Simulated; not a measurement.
# Mg₆ZrGa: what symmetry allows forces and stress to be

```yaml
crystal:
  lattice:
    - [5.04543, 0.00000, 0.00000]
    - [0.00000, 3.10672, 5.67649]
    - [0.00000, -3.10672, 5.67649]
  atoms:
    - { symbol: Mg, position: [0.50000, 0.67540, 0.15920] }
    - { symbol: Mg, position: [0.50000, 0.15920, 0.67540] }
    - { symbol: Mg, position: [0.00000, 0.84138, 0.35484] }
    - { symbol: Mg, position: [0.00000, 0.35484, 0.84138] }
    - { symbol: Mg, position: [0.00000, 0.30578, 0.30578] }
    - { symbol: Mg, position: [0.00000, 0.82880, 0.82880] }
    - { symbol: Zr, position: [0.50000, 0.17219, 0.17219] }
    - { symbol: Ga, position: [0.50000, 0.66240, 0.66240] }
```

The calculation used DFT PBEsol, scalar-relativistic, plane waves, PAW.

Settings: cutoff 420 eV, Γ-centred mesh 8×8×8 on the computed 8-atom cell, Gaussian smearing of 0.10 eV; no spin polarisation.

This distorted cell has space group Amm2, with 4 operations.

Problem. Without a calculation: in which directions can each atom feel a force?

Solution. A force must be left unchanged by every operation that keeps its atom in place, so it lies in the space that those operations leave fixed. Atoms that the group maps onto each other feel forces of one size.
```csv
atom,site symmetry,operations at the site,equivalent to atom,allowed force (Cartesian)
Mg1,m..,2,1,"in the plane normal to (1.00, 0.00, 0.00)"
Mg2,m..,2,1,"in the plane normal to (1.00, 0.00, 0.00)"
Mg3,m..,2,3,"in the plane normal to (1.00, 0.00, 0.00)"
Mg4,m..,2,3,"in the plane normal to (1.00, 0.00, 0.00)"
Mg5,mm2,4,5,"along (0.00, 0.00, 1.00)"
Mg6,mm2,4,6,"along (0.00, 0.00, 1.00)"
Zr7,mm2,4,7,"along (0.00, 0.00, 1.00)"
Ga8,mm2,4,8,"along (0.00, 0.00, 1.00)"
```

That leaves 8 independent force components of 24, tied by 1 condition that the forces sum to zero, so 7 remain. A relaxation in this cell that keeps the symmetry moves the atoms in these directions alone.

Problem. And the stress tensor?

Solution. It must be invariant under the point group, which leaves 3 independent components: yz, xz, xy vanish.

Problem. Do the computed values obey this?

Solution. Yes. Forces (eV/Å):
```
Mg1  0.000 -0.381  0.101
Mg2  0.000  0.381  0.101
Mg3  0.000  0.081 -0.755
Mg4  0.000 -0.081 -0.755
Mg5  0.000  0.000  1.402
Mg6  0.000  0.000  0.259
Zr7  0.000  0.000 -0.410
Ga8  0.000  0.000  0.060
```

Stress (GPa, compression positive, xx yy zz yz xz xy): -1.72 -2.63 -1.18 0.00 0.00 0.00. The program imposes the same operations on density, forces and stress, so this confirms the analysis and is no independent test of the calculation.

Timing: the PBEsol single point behind this (8 atoms in its input) took 2.4 min on one thread (processor not recorded). The command was `dft run input.yaml --threads 1 --pin off --max-ram 2560MiB --backend cpu --events-out ev --progress --plain --runs-dir out`. The program was a development build.
